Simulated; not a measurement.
CaTiO$_{3}$ (cubic perovskite)

```yaml
crystal:
  lattice:
    - [3.88239, 0.00000, 0.00000]
    - [0.00000, 3.88239, 0.00000]
    - [0.00000, 0.00000, 3.88239]
  atoms:
    - { symbol: Ca, position: [0.00000, 0.00000, 0.00000] }
    - { symbol: Ti, position: [0.50000, 0.50000, 0.50000] }
    - { symbol: O, position: [0.00000, 0.50000, 0.50000] }
    - { symbol: O, position: [0.50000, 0.50000, 0.00000] }
    - { symbol: O, position: [0.50000, 0.00000, 0.50000] }
```

The numbers are results of PBE (plane waves to 420 eV, PAW, scalar-relativistic), not measurements. Harmonic phonons by density-functional perturbation theory on a 8×8×8 k mesh, in cm⁻¹; i marks imaginary ones, q is in fractions of the reciprocal vectors of the cell shown, and the three acoustic modes at Γ are left out. The non-analytic (LO-TO) term is not included, so polar modes at Γ have their transverse values. CaTiO3 is run without spin polarisation. CaTiO3 was relaxed with its symmetry unable to fall. The PAW data are the program's earlier set. This is a high-temperature form of CaTiO3.

Is the structure dynamically stable at Γ, X = (0.5, 0.0, 0.0), M = (0.5, 0.5, 0.0), R = (0.5, 0.5, 0.5)?

Unstable at this level: the lowest mode is 200i cm⁻¹ at R = (0.5, 0.5, 0.5).

List the wavenumbers at Γ, X = (0.5, 0.0, 0.0), M = (0.5, 0.5, 0.0), R = (0.5, 0.5, 0.5), with degeneracies.


```json
[
 {"q": "Γ", "wavenumbers (cm⁻¹)": "151i (×3), 155 (×3), 161 (×3), 557 (×3)"},
 {"q": "X = (0.5, 0.0, 0.0)", "wavenumbers (cm⁻¹)": "40 (×2), 82 (×2), 108 (×2), 195, 215, 255, 284 (×2), 520, 531 (×2), 779"},
 {"q": "M = (0.5, 0.5, 0.0)", "wavenumbers (cm⁻¹)": "190i, 29 (×2), 73, 108, 231 (×2), 280 (×2), 436, 484 (×2), 501, 535, 823"},
 {"q": "R = (0.5, 0.5, 0.5)", "wavenumbers (cm⁻¹)": "200i (×3), 94 (×3), 423 (×3), 431 (×3), 507 (×2), 858"}
]
```
